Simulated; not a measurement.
Zr$_{2}$CF$_{2}$:
```yaml
crystal:
  lattice:
    - [3.30314, 0.00000, 0.00000]
    - [-1.65157, 2.86061, 0.00000]
    - [0.00000, 0.00000, 37.00000]
  atoms:
    - { symbol: F, position: [0.33333, 0.66667, 0.43071] }
    - { symbol: Zr, position: [0.66667, 0.33333, 0.46673] }
    - { symbol: C, position: [0.00000, 0.00000, 0.50000] }
    - { symbol: Zr, position: [0.33333, 0.66667, 0.53327] }
    - { symbol: F, position: [0.66667, 0.33333, 0.56929] }
```
The layer is periodic in x and y and isolated along z.

Relaxed with PBE.

Problem. All from PBE (plane waves, PAW), unless another level is named. Give the electronic character.

Solution. metallic.

Problem. And the gap with spin–orbit coupling?

Solution. none.

Problem. What about the work function?

Solution. 3.96 eV.

Space group P-3m1 (M2XT2 MXene (fcc sites)-type). The layer was typed in or built on a layer type; whether it exists free-standing was not checked. Symmetry was held in the PBE relaxation; whether a distortion lowers the energy is not shown. The run is not spin-polarised. Scalar-relativistic: spin–orbit coupling is off unless named, which matters more the heavier the elements.

Potentials: the later of the program's two PAW sets.
